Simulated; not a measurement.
# CaAs₂Ru₂, first-principles data

CaAs₂Ru₂:
```
CaAs2Ru2
1.0
   -2.10526     2.10526     5.20198
    2.10526    -2.10526     5.20198
    2.10526     2.10526    -5.20198
Ca As Ru
1 2 2
Direct
  0.00000   0.00000   0.00000
  0.36701   0.36701   0.00000
  0.63299   0.63299   0.00000
  0.25000   0.75000   0.50000
  0.75000   0.25000   0.50000
```

Space group I4/mmm (No. 139); conventional cell a = 4.2105 Å, b = 4.2105 Å, c = 10.4040 Å, α = 90.00°, β = 90.00°, γ = 90.00°.

Method: the unnamed program at the PBE level (PAW). Structure relaxed to zero pressure with the same functional. Other levels are named where they apply.

**Cell and energy**

| Item | Result |
|---|---|
| Volume per atom | 18.44 Å³ |
| Density | 7.06 g/cm³ |
| Formation energy from the elements (no fitted shifts) | -0.64 eV/atom |

**Electronic structure**

| Property | Result |
|---|---|
| Electronic character | metallic (no gap) |
| Density of states at the Fermi level | 0.30 states/eV per atom (mean over ±0.08 eV) |
| Gap with spin–orbit coupling | none (metallic) |

**Mechanics**

| Quantity | Value |
|---|---|
| Bulk modulus (Birch–Murnaghan fit) | 89.3 GPa |
| Pressure derivative B′ | 7.8 |

**Phonons**

| Property | Value |
|---|---|
| Highest zone-centre frequency | 269 cm⁻¹ |
| Zone-centre stability | no imaginary mode at Γ |

**Charges**

| Item | Result |
|---|---|
| Bader charges | Ca +1.39, As -0.37, Ru -0.33 e |

The workflow started from a Materials Project entry (that database holds measured and hypothetical structures alike); the Crystallography Open Database copy checked does not list it. Whether it is the stable phase at ambient conditions was not checked. The cell was relaxed with PBE under the symmetry of its start. No spin polarisation was allowed. As this level gives no gap, phonon frequencies hold no LO–TO term and depend on the k-mesh and smearing (Fermi–Dirac, 0.1 eV here). The references are the lowest solids computed at this level, not always the standard phases. Spin–orbit coupling is left out wherever it is not named.

Potentials: the later of the program's two PAW sets.
